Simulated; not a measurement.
Ga (Cmcm), relaxed and computed with several functionals (plane waves, PAW).

| functional | a (Å) | c (Å) | V (Å³/atom) | B₀ by P(V) fit (GPa) | highest Γ mode, no LO–TO term (cm⁻¹) |
|---|---|---|---|---|---|
| LDA | 7.538 | 4.503 | 19.14 | 56.7 | 249 |
| r²SCAN | … | … | … | … | … |
| PBEsol | 7.654 | 4.544 | 19.86 | 51.1 | 243 |

### Question
Complete the blanks.

### Answer

- r²SCAN, a (Å): 7.621
- r²SCAN, c (Å): 4.555
- r²SCAN, V (Å³/atom): 20.02
- r²SCAN, B₀ by P(V) fit (GPa): 54.8
- r²SCAN, highest Γ mode, no LO–TO term (cm⁻¹): 247

Not the usual ambient phase: Ga, Cmcm (Ga on 8g). All cells were relaxed under the symmetry of their starts (and spin orders); stability against distortions was not tested throughout. Spin–orbit coupling is left out wherever it is not named.

Potentials: the later of the program's two PAW sets.

The program is a plane-wave DFT code.
